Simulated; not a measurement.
## ZrZn: strain and displacement

```xyz
2
Lattice="3.3233 0.0000 0.0000 0.0000 3.3233 0.0000 0.0000 0.0000 3.3233" Properties=species:S:1:pos:R:3 pbc="T T T"
Zr    1.6616    1.6616    1.6616
Zn    0.0000    0.0000    0.0000
```

Atom numbers follow the list: Zr1, Zn2.

Conventional cell: a = 3.323 Å, b = 3.323 Å, c = 3.323 Å, α = 90.00°, β = 90.00°, γ = 90.00°. Around Zr (atom 1) lie 8 Zn at 2.88 Å. Around Zn (atom 2) lie 8 Zr at 2.88 Å.

The cell is the one relaxed in the Materials Project (mp-570276), not relaxed further here; entries there can be hypothetical.

These are results of DFT, LDA, all-electron LAPW, scalar-relativistic, not measurements.

Sampling and basis: a Γ-centred 10×10×10 k mesh, Fermi–Dirac smearing of 0.05 eV, basis error target 0.25 meV/atom, no spin polarisation.

The unchanged cell is at -6.52 GPa.

In a metal, stresses and small energies carry noise from the k mesh.

x, y and z are the Cartesian axes of the cell as listed; fractional coordinates follow a strain, and an engineering shear is twice the off-diagonal strain component.

Problem. One change gave: energy change under 1 meV/atom; stress change (xx, yy, zz, yz, xz, xy) 0.01, 0.01, 0.01, 0.00, 0.00, 0.66 GPa, compression positive. Which change was it?
A. xy engineering shear strain of -1 %
B. xy engineering shear strain of -4 %
C. atom 2 (Zn) moved by (0.0000, 0.0000, 0.1200) Å

Solution. A. For xy engineering shear strain of -4 %: energy change +6 meV/atom; stress change (xx, yy, zz, yz, xz, xy) 0.14, 0.14, 0.15, 0.00, 0.00, 2.60 GPa, compression positive. For atom 2 (Zn) moved by (0.0000, 0.0000, 0.1200) Å: energy change +13 meV/atom; stress change (xx, yy, zz, yz, xz, xy) 0.52, 0.52, 0.27, 0.00, 0.00, 0.00 GPa, compression positive; change of the force on Zn2 (0.000, 0.000, -0.444) eV/Å.

Problem. What force constant does this one finite step give for Zn2 along its displacement (all its periodic images move with it)?

Solution. k = −ΔF·u/|u|² = 3.70 eV/Å², so the force pulls the atom back.

Run times: 4 timed runs behind this (inputs of 2 atoms) needed 31 to 61 s of wall time each, on one thread of Intel Xeon Platinum 8259CL (Skylake/Cascade Lake), where recorded. Launch command: `dft run input.yaml --threads 1 --pin off --max-ram 2048MiB --backend cpu --events-out ev --progress --plain --runs-dir out`. Some hosts were shared with other jobs. The program was a development build.
